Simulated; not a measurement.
Input:

TaMo:
```xyz
2
Lattice="0.0000 2.6557 2.6557 2.6557 0.0000 2.6557 2.6557 2.6557 0.0000" Properties=species:S:1:pos:R:3 pbc="T T T"
Ta     0.0000     0.0000     0.0000
Mo     2.6557     2.6557     2.6557
```

This is the r²SCAN-relaxed structure.

**Question.** All from the unnamed program at the r²SCAN level (PAW), unless another level is named. Give the bulk modulus (Birch–Murnaghan fit).

**Answer.** 177 GPa.

**Question.** Give the elastic constants (relaxed ions, GPa).

**Answer.** C11 = 442, C12 = 41.2, C44 = -119.

Space group Fm-3m (rock salt). The start of the workflow was typed in or built on a structure type; neither database checked (COD, Materials Project) lists it. It is a hypothetical cell, not a known phase of Ta–Mo. Symmetry was held in the r²SCAN relaxation. At this level the phase is mechanically unstable. No spin polarisation was allowed. Its formation energy is positive at this level, and the negative C44 means that the cell is not even metastable: it would shear away once symmetry is released. As this level gives no gap, shear constants depend on the k-mesh and smearing (Fermi–Dirac, 0.1 eV here). Spin–orbit coupling is left out wherever it is not named.

Potentials: the earlier of the program's two PAW sets. The files were generated under PBE; for other functionals the program regenerates the frozen cores, and for LDA and PBEsol the local potential too.
